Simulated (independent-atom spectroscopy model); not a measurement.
**X-ray reflectivity of InP / Si**

Calculated: specular X-ray reflectivity by Parratt recursion with Névot-Croce roughness and Henke factors; no beam divergence or background; θ is the grazing angle of incidence, not 2θ. Photon energy 8047.8 eV; layers from the top.

```tsv
layer	density (g/cm³)	thickness (nm)	roughness of its top (nm)
InP	4.45	10.5	0.89
Si	2.33	substrate	0.58
```

```
θ (°)  log₁₀ R
  0.1    -0.03
 0.15    -0.05
  0.2    -0.08
 0.25    -0.28
  0.3    -0.54
 0.35    -0.88
  0.4    -1.34
 0.45    -1.93
  0.5    -2.60
 0.55    -2.69
  0.6    -2.53
 0.65    -2.51
  0.7    -2.63
 0.75    -2.88
  0.8    -3.26
 0.85    -3.84
  0.9    -4.38
 0.95    -4.06
    1    -3.82
 1.05    -3.78
  1.1    -3.87
 1.15    -4.08
  1.2    -4.45
 1.25    -5.11
  1.3    -6.59
 1.35    -5.39
  1.4    -5.00
 1.45    -4.89
  1.5    -4.95
 1.55    -5.13
  1.6    -5.45
 1.65    -5.99
  1.7    -6.81
 1.75    -6.48
  1.8    -6.10
 1.85    -5.97
  1.9    -5.99
 1.95    -6.13
    2    -6.37
 2.05    -6.70
```

The reflectivity stays below one half from 0.3° on. Away from its ends the grid shows 4 minima deeper than 0.02 in log₁₀ R, and log₁₀ R is -6.7 at 2.05°.
